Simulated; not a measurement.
Starting cell, MoP (WC type, space group P-6m2):

```
CELL_PARAMETERS angstrom
      3.20627     0.00000     0.00000
     -1.60314     2.77671     0.00000
      0.00000     0.00000     3.17380
ATOMIC_POSITIONS crystal
  Mo 0.00000 0.00000 0.00000
  P  0.66667 0.33333 0.50000
```

In each cell atom 1 (Mo, nearest neighbour P at 2.438 Å; its periodic images, 3.2 Å or more away, move with it) moves by s·(1.000, 0.000, 0.000) (along Cartesian x), the rest being held.

The numbers are results of PBEsol (plane waves to 420 eV, PAW, scalar-relativistic), not measurements. k mesh 13×13×12 (Γ-centred), Fermi-Dirac smearing 0.05 eV. E stands for the smeared free energy. With partly filled bands, energies and forces of such displacements shift with the k mesh and the smearing. MoP is run without spin polarisation. MoP was relaxed with its symmetry unable to fall. The zero of ΔE is the undisplaced structure. The last digit holds for this mesh only.

```tsv
s (Å)	ΔE (meV/cell)
-0.240	415.6
-0.192	266.8
-0.144	withheld
-0.096	66.5
-0.048	16.5
0.000	0.0
0.048	16.5
0.096	66.5
0.144	withheld
0.192	266.8
0.240	415.6
```

Fit an even polynomial form (powers 2, 4, 6) to the given rows and predict ΔE at s = -0.144.

Least squares on the 9 given rows: ΔE = (7190)·s² + (2782)·s⁴ + (-40800)·s⁶, in meV/cell with s in Å; root-mean-square residual 0.04 meV/cell. At -0.144 the fit gives 149.9 meV/cell; the calculation gives 150.1 meV/cell, so the interpolation is off by -0.2 (-0.1 %). The quadratic term alone would give 149.1 meV/cell.

(A displaced cell: forces are minus the slopes of the energy, force constants its curvatures, and phonons follow from these.)
